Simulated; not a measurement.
Consider the following.

AlN:
```cif
data_AlN
_chemical_formula_sum 'Al1 N1'
_space_group_name_H-M_alt 'P 1'
_space_group_IT_number 1
_cell_length_a 2.86044
_cell_length_b 2.86044
_cell_length_c 2.86044
_cell_angle_alpha 60.000
_cell_angle_beta 60.000
_cell_angle_gamma 60.000
loop_
_space_group_symop_operation_xyz
  'x, y, z'
loop_
_atom_site_label
_atom_site_type_symbol
_atom_site_fract_x
_atom_site_fract_y
_atom_site_fract_z
_atom_site_occupancy
Al1 Al 0.50000 0.50000 0.50000 1
N1 N 0.00000 0.00000 0.00000 1
```

This is the PBEsol-relaxed structure.

**Question.** All from PBEsol in a plane-wave PAW code, unless another level is named. Estimate the electronic dielectric constant ε∞ (DFPT).

**Answer.** 5.17.

**Question.** What about the Born charges (a third of the trace)?

**Answer.** Al +2.97, N -2.97 e.

**Question.** What about the static dielectric constant ε0 (ions relaxed, cell fixed)?

**Answer.** 18.4.

Space group Fm-3m (rock salt). This is a known high-pressure phase of the composition, computed here at zero pressure and temperature. The cell was relaxed with PBEsol under the symmetry of its start; phonons on a q-mesh show no instability.

Potentials: the later of the program's two PAW sets.
